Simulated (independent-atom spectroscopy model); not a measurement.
**X-ray reflectivity of Pd / InP**

Model calculation of the specular X-ray reflectivity by Parratt recursion with Névot-Croce roughness and Henke factors; no beam divergence or background; θ is the grazing angle of incidence, not 2θ. Photon energy 6930.3 eV; layers from the top.

```csv
layer,density (g/cm³),thickness (nm),roughness of its top (nm)
Pd,11.05,5.61,0.39
InP,4.81,substrate,0.39
```

| θ (°) | log₁₀ R |
| --- | --- |
| 0.1 | -0.02 |
| 0.15 | -0.03 |
| 0.2 | -0.04 |
| 0.25 | -0.06 |
| 0.3 | -0.08 |
| 0.35 | -0.14 |
| 0.4 | -0.24 |
| 0.45 | -0.35 |
| 0.5 | -0.46 |
| 0.55 | -0.59 |
| 0.6 | -0.73 |
| 0.65 | -0.90 |
| 0.7 | -1.08 |
| 0.75 | -1.28 |
| 0.8 | -1.51 |
| 0.85 | -1.77 |
| 0.9 | -2.07 |
| 0.95 | -2.41 |
| 1 | -2.78 |
| 1.05 | -3.05 |
| 1.1 | -3.03 |
| 1.15 | -2.88 |
| 1.2 | -2.76 |
| 1.25 | -2.69 |
| 1.3 | -2.65 |
| 1.35 | -2.65 |
| 1.4 | -2.68 |
| 1.45 | -2.74 |
| 1.5 | -2.82 |
| 1.55 | -2.93 |
| 1.6 | -3.06 |
| 1.65 | -3.22 |
| 1.7 | -3.42 |
| 1.75 | -3.66 |
| 1.8 | -3.94 |
| 1.85 | -4.23 |
| 1.9 | -4.43 |
| 1.95 | -4.38 |
| 2 | -4.21 |
| 2.05 | -4.07 |
| 2.1 | -3.96 |
| 2.15 | -3.90 |
| 2.2 | -3.87 |
| 2.25 | -3.87 |
| 2.3 | -3.90 |
| 2.35 | -3.95 |
| 2.4 | -4.03 |
| 2.45 | -4.13 |
| 2.5 | -4.25 |
| 2.55 | -4.41 |

The reflectivity stays below one half from 0.45° on. Away from its ends the grid shows 2 minima deeper than 0.02 in log₁₀ R, and log₁₀ R is -4.4 at 2.55°.
